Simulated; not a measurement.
Starting cell, hypothetical SnO$_{2}$ (space group P4_2/nmc):

```
CELL_PARAMETERS angstrom
      3.55777     0.00000     0.00000
      0.00000     3.55777     0.00000
      0.00000     0.00000     5.40266
ATOMIC_POSITIONS crystal
  Sn 0.00000 0.00000 0.00000
  Sn 0.50000 0.50000 0.50000
  O  0.00000 0.50000 0.18202
  O  0.00000 0.50000 0.68202
  O  0.50000 0.00000 0.31798
  O  0.50000 0.00000 0.81798
```

The atoms are displaced by Q × the pattern below (from a DFPT mode at Γ, largest move 1; Q in Å), at fixed cell.

```
atom      x      y       z
----  -----  -----  ------
O3    0.000  0.000  -1.000
O4    0.000  0.000  -1.000
O5    0.000  0.000   1.000
O6    0.000  0.000   1.000
```

Atoms not listed stay in place.

The numbers are results of PBEsol (plane waves to 420 eV, PAW, scalar-relativistic), not measurements. k mesh 9×9×6 (Γ-centred), Fermi-Dirac smearing 0.05 eV. Energies are smeared free energies. SnO2 was placed on the given prototype; in this space group it isn't among the measured cells at hand, so it is a hypothetical phase, unless it forms under other conditions; the measured ambient cells at hand have space group No. 136. SnO2 was relaxed with its symmetry unable to fall. ΔE is measured from the undisplaced structure.

| Q (Å) | ΔE (meV/cell) |
|---|---|
| -0.100 | 140.7 |
| -0.067 | 65.3 |
| -0.033 | 16.9 |
| 0.000 | 0.0 |
| 0.033 | 17.9 |
| 0.067 | 72.8 |
| 0.100 | 166.2 |

Question: Which DFPT wavenumber at Γ belongs to this mode?
A) 204 cm⁻¹
B) 135 cm⁻¹
C) 365 cm⁻¹
D) 288 cm⁻¹

Answer: C, 365 cm⁻¹. The curvature of the scan gives 365 cm⁻¹

(For displaced atoms, the force is minus the slope of the energy, and its curvature is a force constant, which sets phonon frequencies.)
